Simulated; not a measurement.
# NaMoO₂: computed property card

NaMoO2:
```xyz
8
Lattice="5.0245 0.0000 0.0000 0.0000 3.2043 0.0000 -1.9150 0.0000 5.5444" Properties=species:S:1:pos:R:3 pbc="T T T"
Na     1.5547     0.0000     2.7722
Mo     0.0000     0.0000     0.0000
O     -0.1499     0.0000     4.3325
O      3.2594     0.0000     1.2120
Na    -0.9575     1.6021     2.7722
Mo     2.5122     1.6021     0.0000
O      2.3623     1.6021     4.3325
O      0.7472     1.6021     1.2120
```
The run is spin-polarised; directions of the spins, atom by atom: 0 ↑ 0 0 0 ↓ 0 0.

Space group C2/m (No. 12); conventional cell a = 5.024 Å, b = 3.204 Å, c = 5.866 Å, α = 90.00°, β = 109.05°, γ = 90.00°.

Method: r²SCAN in a plane-wave PAW code. Geometry: relaxed at this level of theory. Other levels are named where they apply.

**Cell and energy**

```
Item                                                             Result
-----------------------------------------------------  ----------------
Volume per atom                                                11.16 Å³
Density                                                      5.62 g/cm³
Formation energy from the elements (no fitted shifts)  -174 kJ/mol-atom
```

**Electronic structure**

```
Quantity                                                                                 Value
-----------------------  ---------------------------------------------------------------------
Band gap                                                                      1.16 eV (direct)
Valence-band maximum     at A (k = 0.500, 0.000, 0.500 in fractions of the reciprocal vectors)
Conduction-band minimum  at A (k = 0.500, 0.000, 0.500 in fractions of the reciprocal vectors)
Electron effective mass                                   0.62, 1.4, 5.5 mₑ (principal values)
Hole effective mass                                       0.67, 1.8, 3.3 mₑ (principal values)
```

**Magnetism**

```
Item                        Value
--------------  -----------------
Magnetic order  antiferromagnetic
Net moment       0.00 μB per atom
```

**Mechanics**

```
Item                                  Value
----------------------------------  -------
Bulk modulus (Birch–Murnaghan fit)  108 GPa
Pressure derivative B′                  4.8
```

**Charges**

```
Quantity                              Result
-------------  -----------------------------
Bader charges  Na +0.87, Mo +1.78, O -1.33 e
```

The first step of the workflow began from a Materials Project structure, measured or hypothetical; the Crystallography Open Database copy checked does not list it. Its standing as an ambient phase is unchecked. The cell was relaxed with r²SCAN under the symmetry of its start, as lowered by the spin order; whether a distortion lowers the energy is not shown. Magnetic state: antiferromagnetic, chosen from 4 collinear starts compared on coarse meshes (ties went to the first, and starts can fall back to one state), not a proven ground state. Other orbital occupations within this spin state were not tried. No Hubbard U is applied. Point labels and valley counts follow the cell and symmetry of the run, lower than the named group. The references are the lowest solids computed at this level, not always the standard phases (solids in place of the gases). Scalar-relativistic: spin–orbit coupling is off unless named, which matters more the heavier the elements.

Potentials: the later of the program's two PAW sets.
